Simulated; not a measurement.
# ThS2 (CdCl2-type structure)

Method: PBEsol, scalar-relativistic; no spin polarisation; PAW, 420 eV, Γ-centred 6×6×6 mesh, 0.05 eV Gaussian smearing; PAW files: the program's generated set soft_2.

```
CELL_PARAMETERS angstrom
2.09860 1.21163 7.54809
-2.09860 1.21163 7.54809
0.00000 -2.42325 7.54809
ATOMIC_POSITIONS crystal
Th 0.00000 0.00000 0.00000
S 0.27420 0.27420 0.27420
S 0.72580 0.72580 0.72580
```

This is a trial structure; measured cells of the compound in the Crystallography Open Database are in space group Pnma.

The pressure at this geometry is 0.0 GPa.

**Question.** Which orbitals make up the states within about 0.6 eV of each band edge?

**Answer.** Valence edge: S 3p 81 %, Th 5f 11 %. Conduction edge: Th 5f 55 %, Th 6d 37 %. Shares are among the projected shells; the gap is 3.02 eV.

Density of states (tetrahedra, averaged over 0.5 eV; states/eV per cell of 3 atoms; energy in eV from the Fermi level; projections on Löwdin-orthogonalised atomic orbitals, summed over sites):

| E | total | Th 5f | S 3p | Th 6d | Th 7s | Th 6p |
| --- | --- | --- | --- | --- | --- | --- |
| -4.10 | 1.7 | 0.0 | 1.0 | 0.4 | 0.2 | 0.0 |
| -3.60 | 4.3 | 0.1 | 2.8 | 1.1 | 0.2 | 0.0 |
| -3.10 | 4.4 | 0.1 | 3.1 | 1.1 | 0.0 | 0.1 |
| -2.60 | 2.7 | 0.1 | 2.0 | 0.5 | 0.1 | 0.1 |
| -2.10 | 6.8 | 0.5 | 5.3 | 0.6 | 0.0 | 0.2 |
| -1.60 | 4.0 | 0.5 | 3.4 | 0.0 | 0.0 | 0.1 |
| -1.10 | 0.0 | 0.0 | 0.0 | 0.0 | 0.0 | 0.0 |
| -0.60 | 0.0 | 0.0 | 0.0 | 0.0 | 0.0 | 0.0 |
| -0.10 | 0.0 | 0.0 | 0.0 | 0.0 | 0.0 | 0.0 |
| 0.40 | 0.0 | 0.0 | 0.0 | 0.0 | 0.0 | 0.0 |
| 0.90 | 0.0 | 0.0 | 0.0 | 0.0 | 0.0 | 0.0 |
| 1.40 | 1.4 | 0.5 | 0.1 | 0.6 | 0.0 | 0.0 |
| 1.90 | 7.7 | 4.3 | 0.4 | 2.5 | 0.1 | 0.0 |
| 2.40 | 7.3 | 6.3 | 0.1 | 0.5 | 0.0 | 0.0 |
| 2.90 | 9.0 | 7.6 | 0.3 | 0.7 | 0.2 | 0.0 |
| 3.40 | 6.3 | 4.4 | 0.5 | 1.1 | 0.0 | 0.0 |
| 3.90 | 4.1 | 1.5 | 0.6 | 1.7 | 0.0 | 0.0 |

Formal charges Th⁴⁺, S²⁻ balance and leave closed shells on every ion, so a band insulator is expected, and the gap is 3.02 eV.

Crossing the gap moves an electron from the anion's filled p shell to the metal's empty orbitals, as in ionic insulators.

Semilocal functionals underestimate band gaps, commonly by a third or more. Scalar-relativistic only: spin–orbit splittings of the heavy atoms' levels are missing. The program warned that the potential is rough where the density is thin (voids or gaps), so long spacings are poorly fixed. The structure is built of weakly bound layers, and this functional has no dispersion term, so their spacing and all that hangs on it (volume, the soft elastic constants, low modes, dielectric constants) are poorly given.

Time and hardware: a run of the PBEsol single point behind this (3 atoms in its input) needed 9.4 s of wall time on 4 threads of Arm Neoverse N1, with a peak memory of 0.47 GiB. The command was `dft run input.yaml --threads 4 --pin off --max-ram 4096MiB --backend cpu --events-out ev --progress --plain --runs-dir out`. The host was shared with other jobs. The program was a development build.
